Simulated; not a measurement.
VN$_{4}$Si$_{2}$: collinear spin orders tried at one geometry (relaxed with r²SCAN+D4), each a single point on a coarse k-mesh and not all checked for lower states; arrows give the direction of each atom's spin.

A (0 0 0 ↑ 0 0 0 0 0 0 ↓ 0 0 0):
```yaml
crystal:
  lattice:
    - [2.86266, 0.00000, 0.00000]
    - [0.00000, 4.95828, 0.00000]
    - [0.00000, 0.00000, 40.00000]
  atoms:
    - { symbol: N, position: [0.50000, 0.16667, 0.41479] }
    - { symbol: Si, position: [0.00000, 0.33333, 0.42758] }
    - { symbol: N, position: [0.00000, 0.33333, 0.47100] }
    - { symbol: V, position: [0.00000, 0.00000, 0.50000] }
    - { symbol: N, position: [0.00000, 0.33333, 0.52900] }
    - { symbol: Si, position: [0.00000, 0.33333, 0.57242] }
    - { symbol: N, position: [0.50000, 0.16667, 0.58521] }
    - { symbol: N, position: [0.00000, 0.66667, 0.41479] }
    - { symbol: Si, position: [0.50000, 0.83333, 0.42758] }
    - { symbol: N, position: [0.50000, 0.83333, 0.47100] }
    - { symbol: V, position: [0.50000, 0.50000, 0.50000] }
    - { symbol: N, position: [0.50000, 0.83333, 0.52900] }
    - { symbol: Si, position: [0.50000, 0.83333, 0.57242] }
    - { symbol: N, position: [0.00000, 0.66667, 0.58521] }
```

B (0 0 0 ↑ 0 0 0):
```yaml
crystal:
  lattice:
    - [2.86266, 0.00000, 0.00000]
    - [-1.43133, 2.47914, 0.00000]
    - [0.00000, 0.00000, 40.00000]
  atoms:
    - { symbol: N, position: [0.33333, 0.66667, 0.41479] }
    - { symbol: Si, position: [0.66667, 0.33333, 0.42758] }
    - { symbol: N, position: [0.66667, 0.33333, 0.47100] }
    - { symbol: V, position: [0.00000, 0.00000, 0.50000] }
    - { symbol: N, position: [0.66667, 0.33333, 0.52900] }
    - { symbol: Si, position: [0.66667, 0.33333, 0.57242] }
    - { symbol: N, position: [0.33333, 0.66667, 0.58521] }
```

**Question.** Rank these by energy (lowest first), as r²SCAN+D4 (plane waves, PAW) gives it.

**Answer.** B (0 meV/atom), A (18 meV/atom)

Space group P-6m2 (MA2Z4 (prismatic core, outer Z over the empty site)-type). The layer was typed in or built on a layer type; whether it exists free-standing was not checked. The r²SCAN+D4 relaxation kept the symmetry of its start; its stability against distortions is not shown here. The runs shown start from the spins given; the last run of the workflow is ferromagnetic, chosen from 2 collinear starts compared on coarse meshes (ties went to the first, and starts can fall back to one state), not a proven ground state. No Hubbard U is applied.

Potentials: the later of the program's two PAW sets.
